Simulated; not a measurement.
Q: Monolayer Nb2NO2 (M2XT2 MXene (hcp sites)-type, P-3m1 in the vacuum cell, 5 atoms) is relaxed with r²SCAN+D4 (plane waves, PAW). What in-plane lattice and thickness result?

A: a = 2.975 Å; 5.05 Å between the outermost nuclei.

Electronic character: metallic. Work function: 6.59 eV. Gap with spin–orbit coupling: none. Bader charges: O -1.13, Nb +1.97, N -1.70 e.

The layer was typed in or built on a layer type; whether it exists free-standing was not checked. Symmetry was held in the r²SCAN+D4 relaxation; its stability against distortions is not shown here. The workflow began spin-polarised and lost its moments. Spin–orbit coupling is left out wherever it is not named.

Potentials: the later of the program's two PAW sets.
